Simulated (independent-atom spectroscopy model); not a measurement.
## X-ray reflectivity of AlAs / SiC / SrTiO₃

Simulated: specular X-ray reflectivity by Parratt recursion with Névot-Croce roughness and Henke factors; no beam divergence or background; θ is the grazing angle of incidence, not 2θ. Photon energy 10000 eV; layers from the top.

| layer | density (g/cm³) | thickness (nm) | roughness of its top (nm) |
| --- | --- | --- | --- |
| AlAs | 3.25 | 25.4 | 0.42 |
| SiC | 3.11 | 16.2 | 0.95 |
| SrTiO₃ | 5.12 | substrate | 0.73 |

(θ (°), log₁₀ R): (0.070, -0.01), (0.090, -0.01), (0.110, -0.01), (0.130, -0.01), (0.150, -0.02), (0.170, -0.03), (0.190, -0.05), (0.210, -0.52), (0.230, -0.14), (0.250, -0.51), (0.270, -0.81), (0.290, -2.49), (0.310, -1.50), (0.330, -1.42), (0.350, -2.12), (0.370, -2.55), (0.390, -1.96), (0.410, -2.18), (0.430, -3.20), (0.450, -2.50), (0.470, -2.25), (0.490, -2.56), (0.510, -3.60), (0.530, -2.90), (0.550, -2.65), (0.570, -2.94), (0.590, -3.61), (0.610, -3.13), (0.630, -2.95), (0.650, -3.25), (0.670, -4.02), (0.690, -3.41), (0.710, -3.17), (0.730, -3.38), (0.750, -4.02), (0.770, -3.77), (0.790, -3.48), (0.810, -3.65), (0.830, -4.18), (0.850, -3.97), (0.870, -3.67), (0.890, -3.78), (0.910, -4.29), (0.930, -4.33), (0.950, -3.94), (0.970, -3.96), (0.990, -4.33), (1.010, -4.50), (1.030, -4.18), (1.050, -4.15)

The reflectivity stays below one half from 0.25° on. Away from its ends the grid shows 11 minima deeper than 0.02 in log₁₀ R, and log₁₀ R is -4.1 at 1.05°.
